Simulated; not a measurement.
Bi2TeSe2 in space group R-3m (No. 166; Bi on 6c, Te on 3a, Se on 6c), DFT-PBE with PAW potentials. The conduction-band minimum lies at Γ, with 1 equivalent valley. Second derivatives d²E/dk² of the lowest band at one valley (eV·Å²), along Cartesian directions:

```tsv
direction	d²E/dk²
[100]	83.69
[010]	83.69
[001]	2.985
[110]	83.69
[101]	43.50
[011]	43.45
```

**Question.** Find the principal effective masses, the density-of-states mass and the conductivity mass.

**Answer.** Off-diagonal terms follow from H_xy = H[110] − (H_xx + H_yy)/2, and m*/mₑ = 7.620 eV·Å² over each eigenvalue: 0.091, 0.091, 2.6. One valley's DOS mass (m₁m₂m₃)^(1/3) = 0.28, conductivity mass 3/(Σ 1/mᵢ) = 0.13 mₑ.

**Question.** What effective density of states Nc follows at 300 K for parabolic valleys?

**Answer.** Nc = 2.509e19 × 1 × (0.28)^(3/2) ≈ 3.7e18 cm⁻³.

The workflow started from a Materials Project entry (that database holds measured and hypothetical structures alike); the Crystallography Open Database files this formula in space group No. 166, but the cells were not matched. Whether it is the stable phase at ambient conditions was not checked. The PBE relaxation kept the symmetry of its start; its stability against distortions is not shown here. A crystal of weakly bound layers computed without a dispersion correction: the cell and the soft elastic constants depend strongly on that. Scalar-relativistic: spin–orbit coupling is off unless named, which matters more the heavier the elements.

Potentials: the later of the program's two PAW sets.

Edges and masses are those of Kohn–Sham bands, whose gap is no quasiparticle gap.
